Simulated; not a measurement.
antifluorite-structured Ac2S

Computed with an electronic-structure code (plane waves, PAW, 600 eV cutoff): PBEsol, scalar-relativistic, no spin polarisation, 8×8×8 k-mesh, Gaussian smearing of 0.05 eV. The datasets are the program's generated set soft_2.

```yaml
crystal:
  lattice:
    - [0.00000, 3.61619, 3.61619]
    - [3.61619, 0.00000, 3.61619]
    - [3.61619, 3.61619, 0.00000]
  atoms:
    - { symbol: Ac, position: [0.25000, 0.25000, 0.25000] }
    - { symbol: Ac, position: [0.75000, 0.75000, 0.75000] }
    - { symbol: S, position: [0.00000, 0.00000, 0.00000] }
```

This is a trial structure made by placing the elements on a prototype's sites, so it needn't be the stable form.

The cell above was scaled in volume, its shape and atoms being fixed by the lattice's symmetry. Energies are counted from the cell above.

| V (Å³/atom) | ΔE (meV/atom) | P from the stress (GPa) |
| --- | --- | --- |
| 30.264 | 8.74 | 2.30 |
| 30.895 | 2.10 | 1.09 |
| 31.526 | 0.00 | 0.01 |
| 32.156 | 1.95 | -0.96 |
| 32.787 | 7.50 | -1.82 |

Do the energies and the pressures agree? Compare −ΔE/ΔV between neighbouring points (1 meV/Å³ = 0.1602 GPa) with the mean of their pressures.

| interval (Å³/atom) | −ΔE/ΔV (GPa) | mean P (GPa) |
| --- | --- | --- |
| 30.26 to 30.90 | 1.7 | 1.7 |
| 30.90 to 31.53 | 0.5 | 0.6 |
| 31.53 to 32.16 | -0.5 | -0.5 |
| 32.16 to 32.79 | -1.4 | -1.4 |
They differ by 0.02 GPa at most.

What do the two routes give for V0, B0 and B0′?

A third-order Birch–Murnaghan fit of the energies: V0 = 31.53 Å³/atom, B0 = 51 GPa, B0′ = 4.8. A polynomial of P in ln V, with B = −dP/d ln V at P = 0: V0 = 31.53 Å³/atom, B0 = 51 GPa, B0′ = 4.5. B0′ isn't converged to its last digit.

B0·V0 = 51.3 GPa × 31.53 Å³ = 10.10 eV/atom sets the scale: near the minimum ΔE ≈ ½ B0 V0 x², with x = V/V0 − 1, and a pressure of 0.5 GPa squeezes the volume by about 1 %. At the ends of the curve: x = −4.0 % predicts 8.1 meV/atom and the run gives 8.7; x = +4.0 % predicts 8.1 meV/atom and the run gives 7.5. The lopsidedness is anharmonic: atoms resist being pushed together more than being pulled apart.

These numbers lack spin–orbit coupling. The run is a metal.

Time and hardware: 5 of the runs behind this (PBEsol single point; inputs of 3 atoms) took 5.1 to 23 s of wall time each (median 5.3 s), on 4 threads (processor not recorded). The program was a development build.
